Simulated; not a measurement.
According to the unnamed program at the HSE06 level (PAW), K$_{2}$PtCl$_{4}$ in the tetragonal phase (P4/mmm; K on 2e, Pt on 1a, Cl on 4j) relaxes to a = 7.104 Å, c = 4.214 Å. Pt has 4 nearest neighbours from 2.31 Å (square planar).

The Kohn–Sham gap is 3.47 eV (smallest direct gap 3.50 eV). The valence maximum lies at X and the conduction minimum at M.

The bulk modulus is 128 kbar. Bader charges are K +0.88, Pt +0.58, Cl -0.58 e.

The first step of the workflow began from a Materials Project structure, measured or hypothetical; the Crystallography Open Database files this formula in space group No. 123, but the cells were not matched. Whether it is the stable phase at ambient conditions was not checked. Symmetry was held in the HSE06 relaxation; its stability against distortions is not shown here. The run is not spin-polarised. The hybrid was solved on a coarse mesh, the path and, where they were found, the r²SCAN edge points; its band edges are the extreme levels among these. Spin–orbit coupling is left out wherever it is not named.

Potentials: the later of the program's two PAW sets.
